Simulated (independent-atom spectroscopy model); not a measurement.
## NdSb: microprobe k-ratios

Material: NdSb, density 6.967 g/cm³ (from a cell in the Crystallography Open Database). Simulated microprobe data: single-scattering Monte Carlo (8000 tracks, Dirac elastic cross sections, Joy-Luo stopping), k-ratios against notional pure-element standards, absorption on the way out, no fluorescence or Coster-Kronig feeding. H to Be give no line.

Beam 15 keV at normal incidence, take-off angle 40°.

```
 line  mass share (%)  k-ratio  k / mass fraction  escaping fraction  mean depth (nm)
Nd Lα            54.2    0.511               0.94               0.90              210
Sb Lα            45.8    0.447               0.98               0.87              230
```

Run: 0.68 s of CPU time on 1 thread of Intel(R) Xeon(R) Processor @ 2.60GHz (shared host), peak memory 0.87 GiB. The time includes the standards where they had not yet been cached.
